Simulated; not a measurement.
# Is this K₄CuPb stable against decomposition?

Level of theory: DFT PBE, scalar-relativistic, plane waves, PAW. Settings: cutoff 420 eV, Γ-centred meshes spaced at most about 0.3 Å⁻¹, and about 0.25 Å⁻¹ or finer for metals (2π included), Gaussian smearing. No spin polarisation.

Formation energies are uncorrected and refer to the elements' standard structures at the same level.

All energies are static (0 K, no zero-point motion). Spin–orbit coupling, which can matter for Pb, is left out.

The competitors are the elements and 4 reference phases of this chemical system (from databases or known types: K5Pb24, KPb, KPb2, KPb3), relaxed at the same level; some compounds that the Crystallography Open Database lists (K4Pb9) aren't among them, so the margin is a lower bound.

The candidate was reached from: ErCu4Ag type (F-43m).

```xyz
6
Lattice="0.0000 5.0214 5.0214 5.0214 0.0000 5.0214 5.0214 5.0214 0.0000" Properties=species:S:1:pos:R:3 pbc="T T T"
K     3.7640    3.7640    3.7640
K     3.7640    6.2788    6.2788
K     6.2788    6.2788    3.7640
K     6.2788    3.7640    6.2788
Cu    0.0000    0.0000    0.0000
Pb    7.5321    7.5321    7.5321
```

The lowest competing mixture at this composition:

| phase | space group | source | share of atoms | ΔE_f (eV/atom) |
| --- | --- | --- | --- | --- |
| K | - | element | 0.5000 | -0.0013 |
| Cu | - | element | 0.1667 | -0.0001 |
| KPb | I4_1/acd (No. 142) | Materials Project | 0.3333 | -0.244 |

The lowest database cells of K (-0.0013) and Cu (-0.0001) lie slightly below the reference, hence the non-zero entries.

Question: What are the hull's energy here, the candidate's formation energy and its margin?

Answer: The hull lies at -0.082 eV/atom, the weighted sum of the last column. The candidate has 0.502 eV/atom, which is at least 0.58 eV/atom above it. The candidate matches no cell in the subsets of the Crystallography Open Database and the Materials Project at hand. The margin is far too high for a likely synthesis.
